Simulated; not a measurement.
**GaPtC₄N₄ and its competing phases**

Computed with DFT PBE, scalar-relativistic, plane waves, PAW. All cells share a 420 eV cutoff and Γ-centred k meshes spaced at most about 0.3 Å⁻¹ (about 0.25 or finer for metals, 2π included). Spin is collinear in cells that carry moments; the others ran without spin or lost their moments.

Formation energies are uncorrected and refer to the elements' standard structures at the same level (N₂ as a molecule).

These are static total energies at zero pressure. These runs have no spin–orbit coupling, which can matter for Pt. The reference form of C is held partly by dispersion forces, which this level lacks. Another magnetic order may lie lower.

The competitors are the elements and 12 reference phases of this chemical system (from databases or known types, among them C2N3, C3N4, CN, Ga2Pt, Ga3Pt2, Ga3Pt5, Ga5Pt, Ga7Pt3), relaxed at the same level; other known phases may be missing.

The candidate was reached from: two interpenetrating cyanide-bridged diamond nets.

```cif
data_structure
_symmetry_space_group_name_H-M 'P-43m'
_symmetry_Int_Tables_number 215
_cell_length_a 6.0187
_cell_length_b 6.0187
_cell_length_c 6.0187
_cell_angle_alpha 90.000
_cell_angle_beta 90.000
_cell_angle_gamma 90.000
_cell_volume 218.03
loop_
_atom_site_label
_atom_site_type_symbol
_atom_site_symmetry_multiplicity
_atom_site_Wyckoff_symbol
_atom_site_fract_x
_atom_site_fract_y
_atom_site_fract_z
_atom_site_occupancy
Ga1 Ga 1 a 0.00000 0.00000 0.00000 1
C1 C 4 e 0.18860 0.18860 0.18860 1
Pt1 Pt 1 b 0.50000 0.50000 0.50000 1
N1 N 4 e 0.30046 0.30046 0.30046 1
```

The lowest competing mixture at this composition:

```csv
phase,space group,source,share of atoms,ΔE_f (eV/atom)
C,-,element,0.4000,-0.0002
N₂ gas,-,element,0.4000,0.000
GaPt,P2_13 (No. 198),Materials Project,0.2000,-0.622
```

The lowest database cell of C (-0.0002) lies slightly below the reference, hence the non-zero entry.

**Question.** What are the hull's energy here, the candidate's formation energy and its margin?

**Answer.** The hull lies at -0.124 eV/atom, the weighted sum of the last column. The candidate has 0.645 eV/atom, which is 0.77 eV/atom above it. The candidate matches no cell in the subsets of the Crystallography Open Database and the Materials Project at hand. Such a cell could exist only far from equilibrium. It carries parallel moments up to 0.5 μB.
